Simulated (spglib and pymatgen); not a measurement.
# ZrFeF₆ in R-3

```cif
data_F18Fe3Zr3
_chemical_formula_sum 'Zr3 Fe3 F18'
_space_group_name_H-M_alt 'R-3 :H'
_space_group_IT_number 148
_space_group_name_Hall '-R 3'
_cell_length_a 5.63175
_cell_length_b 5.63175
_cell_length_c 13.74479
_cell_angle_alpha 90.000
_cell_angle_beta 90.000
_cell_angle_gamma 120.000
loop_
_atom_site_label
_atom_site_type_symbol
_atom_site_symmetry_multiplicity
_atom_site_Wyckoff_symbol
_atom_site_fract_x
_atom_site_fract_y
_atom_site_fract_z
_atom_site_occupancy
Zr1 Zr 3 b 0.00000 0.00000 0.50000 1
Fe1 Fe 3 a 0.00000 0.00000 0.00000 1
F1 F 18 f 0.09517 0.33957 0.08227 1
```

What layers does a cut along (012) meet, and what is the surface unit cell?

Surface mesh 5.618 Å × 5.632 Å, angle 90.0°, area 31.64 Å². The stacking repeats (up to a lateral shift) every 3.977 Å. Layers (atoms within 0.1 Å grouped), per mesh:

| layer | height (Å) | atoms | formal charge | gap to next (Å) |
|---|---|---|---|---|
| 1 | 0.02 | F2 | -2 | 1.69 |
| 2 | 1.71 | F2 | -2 | 0.30 |
| 3 | 2.01 | Zr Fe | +6 | 0.30 |
| 4 | 2.30 | F2 | -2 | 1.69 |

With formal charges Zr +4, Fe +2, F -1: every repeat unit of whole layers carries a dipole, Tasker type III (polar); the ideal cut needs charge compensation.

The structure is the DFT-relaxed one (GGA, GGA+U or r2SCAN) of Materials Project entry mp-562418. Analysis: spglib and pymatgen, 0.01 Å.
